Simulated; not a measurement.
The relaxed structure here is a generated cell of Mo2C: the first start was made by a random draw of sites in a space group, and the end was not matched to a known phase here, so it may be hypothetical.

One stationary structure of Mo₂C. Calculation: PBE (plane waves to 420 eV, PAW, scalar-relativistic).

```cif
data_CMo2
_chemical_formula_sum 'C1 Mo2'
_space_group_name_H-M_alt 'P 1'
_space_group_IT_number 1
_cell_length_a 4.18829
_cell_length_b 4.18829
_cell_length_c 2.89849
_cell_angle_alpha 90.000
_cell_angle_beta 90.000
_cell_angle_gamma 120.000
loop_
_space_group_symop_operation_xyz
  'x, y, z'
loop_
_atom_site_label
_atom_site_type_symbol
_atom_site_fract_x
_atom_site_fract_y
_atom_site_fract_z
_atom_site_occupancy
C1 C 0.00000 0.00000 0.00000 1
Mo1 Mo 0.33333 0.66667 0.00000 1
Mo2 Mo 0.66667 0.33333 0.00000 1
```

Question: Determine the symmetry and give the standard cell with its independent sites.

Answer: Space group P6/mmm (No. 191); a = b = 4.188 Å, c = 2.898 Å, α = β = 90.00°, γ = 120.00°

```json
[
 {"atom": "C", "site": "1a", "symmetry": "6/mmm", "x": "0.0000", "y": "0.0000", "z": "0.0000"},
 {"atom": "Mo", "site": "2c", "symmetry": "-6m2", "x": "0.3333", "y": "0.6667", "z": "0.0000"}
]
```

Question: Give the shortest distances between elements (the closest pairs, up to four, under 3.6 Å).

Answer: Mo–Mo 2.42 Å; C–Mo 2.42 Å; C–C 2.90 Å.

- Volume per atom = 14.68 Å³
- Density = 7.69 g/cm³
- Band gap = no gap (metallic)
- Density of states at the Fermi level = about 1.3 states/eV/atom (0.05 eV Fermi–Dirac broadening, 13×13×16 k-mesh)

The calculation was run without spin polarisation, so magnetism was not tested.

The run could not lower the symmetry of its start; a shaken copy of this end point relaxes with PBE to Amm2 (No. 38), 1.57 eV/atom lower.
